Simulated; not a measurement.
The relaxed structure here is a generated cell of TaAs: the first start was made by placing the elements on the sites of a structure type, and the end was not matched to a known phase here, so it may be hypothetical. Known forms of TaAs include space group No. 109.

The end point of a relaxation of TaAs. All values below come from PBEsol (plane waves to 420 eV, PAW, scalar-relativistic).

```cif
data_As4Ta4
_chemical_formula_sum 'Ta4 As4'
_space_group_name_H-M_alt 'P 1'
_space_group_IT_number 1
_cell_length_a 6.18009
_cell_length_b 3.43492
_cell_length_c 6.52590
_cell_angle_alpha 90.000
_cell_angle_beta 90.000
_cell_angle_gamma 90.000
loop_
_space_group_symop_operation_xyz
  'x, y, z'
loop_
_atom_site_label
_atom_site_type_symbol
_atom_site_fract_x
_atom_site_fract_y
_atom_site_fract_z
_atom_site_occupancy
Ta1 Ta 0.00679 0.25000 0.18361 1
Ta2 Ta 0.50679 0.25000 0.31639 1
Ta3 Ta 0.99321 0.75000 0.81639 1
Ta4 Ta 0.49321 0.75000 0.68361 1
As1 As 0.19159 0.25000 0.57078 1
As2 As 0.69159 0.25000 0.92922 1
As3 As 0.80841 0.75000 0.42922 1
As4 As 0.30841 0.75000 0.07078 1
```

Determine the symmetry and give the standard cell with its independent sites.

Space group Pnma (No. 62); a = 6.1801 Å, b = 3.4349 Å, c = 6.5259 Å, α = 90.00°, β = 90.00°, γ = 90.00°

```csv
atom,site,symmetry,x,y,z
Ta,4c,.m.,0.0068,0.2500,0.1836
As,4c,.m.,0.1916,0.2500,0.5708
```

This is the AFLOW prototype AB_oP8_62_c_c (B31, as in MnP).

Give the shortest distances between elements (the closest pairs, up to four, under 3.6 Å).

As–Ta 2.56 Å; Ta–Ta 2.95 Å; As–As 3.07 Å.

| Item | Value |
|---|---|
| Volume per atom | 17.32 Å³ |
| Density | 12.27 g/cm³ |
| Band gap | no gap (metallic) |
| Density of states at the Fermi level | about 0.32 states/eV/atom (0.05 eV Fermi–Dirac broadening, 8×14×7 k-mesh) |

No spin polarisation in the result.

The run could not lose the symmetry of its start: the end is stationary, and may be a saddle point rather than a minimum.
